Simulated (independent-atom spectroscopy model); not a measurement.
## X-ray reflectivity of SiO₂ / SiC

Calculated: specular X-ray reflectivity by Parratt recursion with Névot-Croce roughness and Henke factors; no beam divergence or background; θ is the grazing angle of incidence, not 2θ. Photon energy 8047.8 eV; layers from the top.

| layer | density (g/cm³) | thickness (nm) | roughness of its top (nm) |
| --- | --- | --- | --- |
| SiO₂ | 2.18 | 4.22 | 0.28 |
| SiC | 3.21 | substrate | 0.94 |

(θ (°), log₁₀ R): (0.100, -0.01), (0.150, -0.01), (0.200, -0.02), (0.250, -0.05), (0.300, -1.11), (0.350, -1.72), (0.400, -2.22), (0.450, -2.66), (0.500, -3.03), (0.550, -3.28), (0.600, -3.39), (0.650, -3.42), (0.700, -3.43), (0.750, -3.45), (0.800, -3.48), (0.850, -3.53), (0.900, -3.59), (0.950, -3.67), (1.000, -3.75), (1.050, -3.85), (1.100, -3.95), (1.150, -4.06), (1.200, -4.18), (1.250, -4.29), (1.300, -4.41), (1.350, -4.51), (1.400, -4.61), (1.450, -4.70), (1.500, -4.78), (1.550, -4.85), (1.600, -4.91), (1.650, -4.97), (1.700, -5.02), (1.750, -5.07), (1.800, -5.12), (1.850, -5.17), (1.900, -5.22), (1.950, -5.28), (2.000, -5.33), (2.050, -5.39)

The reflectivity stays below one half from 0.3° on. Away from its ends the grid shows no minima deeper than 0.02 in log₁₀ R, and log₁₀ R is -5.4 at 2.05°.
